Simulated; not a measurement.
# Equation of state of BaGe$_{3}$Pt

A database entry relaxed whole under r2SCAN (I4mm):

```yaml
crystal:
  lattice:
    - [-2.29693, 2.29693, 5.13079]
    - [2.29693, -2.29693, 5.13079]
    - [2.29693, 2.29693, -5.13079]
  atoms:
    - { symbol: Ba, position: [0.99981, 0.99981, 0.00000] }
    - { symbol: Ge, position: [0.39955, 0.39955, 0.00000] }
    - { symbol: Ge, position: [0.75378, 0.25378, 0.50000] }
    - { symbol: Ge, position: [0.25378, 0.75378, 0.50000] }
    - { symbol: Pt, position: [0.64877, 0.64877, 0.00000] }
```

The cell was scaled uniformly, its shape held, and the atoms relaxed at each volume with plane-wave PAW DFT (r2SCAN, 500 eV, 10×10×10 Γ-centred mesh, fermi-dirac occupations of width 0.100 eV; no spin, no spin-orbit coupling). One row is withheld.

| volume (Å³/atom) | energy over the lowest (meV/atom) | pressure (GPa) |
| --- | --- | --- |
| 20.356 | 23.0 | 6.07 |
| 20.789 | ? | ? |
| 21.222 | 2.4 | 1.82 |
| 21.656 | 0.0 | 0.04 |
| 22.089 | 2.2 | -1.54 |
| 22.522 | 8.4 | -2.95 |
| 22.955 | 18.3 | -4.20 |

Q: Fit the pressures of the other rows to the third-order Birch-Murnaghan form.

A: With f = [(V₀/V)^(2/3) − 1]/2 and P = 3B₀f(1 + 2f)^(5/2)[1 + 3(B₀′ − 4)f/2], least squares gives V₀ = 21.67 Å³ an atom, B₀ = 83.7 GPa and B₀′ = 4.8; the rows miss the fit by less than 0.01 GPa. The slope of the energies differs from these pressures by 0.05 GPa, since they are taken to zero smearing while pressures follow the free energy.

Q: What does the withheld row hold?

A: The fit gives 3.82 GPa at 20.789 Å³; the run gave 3.82 GPa and 9.8 meV an atom.

Caveats: the shape of the cell was held, so B₀ is an upper bound where the axes differ in stiffness; 0 K, fixed nuclei; the symmetry was kept, and this need not be the phase that is stable at 0 K; one mesh for all volumes; pressure is positive in compression.

Cost: 8 timed runs behind this (inputs of 5 atoms) took 48 to 85 s of wall time each (median 67 s), on 2 threads of AMD EPYC 9R45 (Zen 5). Launch command: `dft run input.yaml --threads 2 --pin off --max-ram 5632MiB --backend cpu --events-out ev --progress --plain --runs-dir out`. The hosts were shared, and the program was a development build.
